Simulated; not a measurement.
**Does relaxation matter for the field gradients of Sb₂Pt?**

Start: a structure deposited in the COD, taken as it stands.

Space group Pa-3 (No. 205); a = 6.4200 Å.

| site | Wyckoff | site symmetry | x | y | z |
| --- | --- | --- | --- | --- | --- |
| Sb | 8c | .3. | 0.3800 | 0.3800 | 0.3800 |
| Pt | 4a | .-3. | 0.0000 | 0.0000 | 0.0000 |

One atom of each set is listed.

Computed with an electronic-structure code: DFT, PBE, plane waves and PAW, scalar-relativistic, 420 eV cutoff, Γ-centred 5×5×5 k-points, Fermi–Dirac smearing 0.05 eV.

The largest force at the start is 1.2 eV/Å. Relaxing the ions at fixed cell moves them by 0.063 Å at most (atom 5, Sb) and 0.051 Å rms.

| site | moved (Å) | first shell before | first shell after | V_zz before (10²¹ V/m²) | η before |
| --- | --- | --- | --- | --- | --- |
| Sb | 0.063 | 1 Sb at 2.67 Å, 3 Pt at 2.67 Å | 3 Pt at 2.66 Å, 1 Sb at 2.79 Å | 3.71 | 0.00 |
| Pt | 0.000 | 6 Sb at 2.67 Å | 6 Sb at 2.66 Å | -6.88 | 0.00 |

Question: How do the gradients change?

Answer: 

| site | V_zz after | η after | change of V_zz |
| --- | --- | --- | --- |
| Sb | 6.70 | 0.00 | +2.99 |
| Pt | -7.09 | 0.00 | -0.21 |

The largest change of V_zz is on Sb, from 3.71 to 6.70. In per cent, |V_zz| changes by +81 on Sb, +3 on Pt (all sites that start above 2). The electronic state changes along with the positions (the gap closes), so the changes aren't those of geometry alone.

Spin–orbit coupling is left out, which by the program's warning shifts gradients at and beside heavy atoms such as Pt by some per cent, and by up to a factor of two. With these PAW files V_zz is typically within 2 to 3 % of all-electron values, but misses above 10 % occur on Sb.
Before: At this cell the PBE pressure is 8 GPa, so with PBE the cell would grow if it were relaxed. With a gap of 0.20 eV under a smearing of 0.05 eV the band edges are partly filled, so small gradients can hang on the smearing and the k-mesh.
After: At this cell the PBE pressure is 7 GPa, so with PBE the cell would grow if it were relaxed. With no gap above 0.1 eV, as in a metal, the gradients can converge slowly in k.

Time and hardware: of two timed runs behind this (inputs of 12 atoms), the shorter took 27 s of wall time and the longer 77 s, on one thread of Arm Neoverse V2. Launch command: `dft run input.yaml --threads 1 --pin off --max-ram 3072MiB --backend cpu --events-out ev --progress --plain --runs-dir out`. The hosts were shared, so the times are rough. The program was a development build.
